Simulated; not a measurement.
Input and command of a plane-wave DFT calculation:

```yaml
crystal:
  lattice:
    - [0.0, 4.2299607883, 4.2299607883]
    - [4.2299607883, 0.0, 4.2299607883]
    - [4.2299607883, 4.2299607883, 0.0]
  atoms:
    - { symbol: Cs, position: [0.5, 0.5, 0.5] }
    - { symbol: Cs, position: [0.75, 0.75, 0.75] }
    - { symbol: Cu, position: [0.125, 0.125, 0.125] }
    - { symbol: Cu, position: [0.625, 0.125, 0.125] }
    - { symbol: Cu, position: [0.125, 0.125, 0.625] }
    - { symbol: Cu, position: [0.125, 0.625, 0.125] }
basis:
  ecutwfc: 420
kpoints:
  mp_grid: { grid: [8, 8, 8] }
hamiltonian:
  xc: pbesol
scf:
  occupations: { method: gaussian, width: 0.1 }
output:
  forces: true
  stress: true
  eigenvalues: true
relax:
  adjacent_minimum: "off"
  f_tol: 0.01
  max_steps: 60
  cell: { stress_tol: 0.1 }
```

```bash
dft run input.yaml --threads 1 --pin off --max-ram 2560MiB --backend cpu --events-out ev --progress --plain --runs-dir out
```

Processor: Arm Neoverse V2, 1 thread, on a host shared with other jobs.

Problem. How long does it run, and how much memory does it take?

Solution. About 82 s on 1 thread of Arm Neoverse V2, with other jobs on the host, peak memory 0.52 GiB. It solves 57 bands at 29 k points (the mesh reduced by symmetry) with about 2445 plane waves (on the last cell), in 45 SCF iterations over 6 ionic steps.
